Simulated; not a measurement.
MgZn2O3 in space group P-3m1 (No. 164; Mg on 1a, Zn on 2d, O on 2d, O on 1b) under volume change, PBEsol (plane waves, PAW), shape and atoms relaxed at each volume.

```tsv
V (Å³/atom)	E − E(relaxed) (meV/atom)	P (GPa)	gap on the k-mesh (eV)
8.721	50.5	20.43	2.44
9.008	21.2	12.48	2.24
9.296	5.0	5.73	2.05
9.583	0.0	-0.01	1.88
9.871	4.5	-4.89	1.72
10.158	17.1	-9.06	1.57
10.446	36.6	-12.60	1.42
```

**Question.** What does a third-order Birch–Murnaghan fit give for V₀, B₀ and B′?

**Answer.** V₀ = 9.58 Å³/atom, B₀ = 176 GPa, B′ = 4.4.

**Question.** How does the gap respond to pressure near equilibrium?

**Answer.** dE_g/d ln V ≈ -5.6 eV, so dE_g/dP = −(dE_g/d ln V)/B₀ ≈ 32 meV/GPa (for the gap sampled on this mesh).

The first step of the workflow began from a Materials Project structure, measured or hypothetical; the Crystallography Open Database copy checked does not list it. With Mg and Zn taken as one species the cell has the higher symmetry Fm-3m, so it may be an ordered model of a mixed-site phase. Whether it is the stable phase at ambient conditions was not checked. The cell was relaxed with PBEsol under the symmetry of its start; of distortions, only those at the zone centre were tested.

Potentials: the later of the program's two PAW sets.
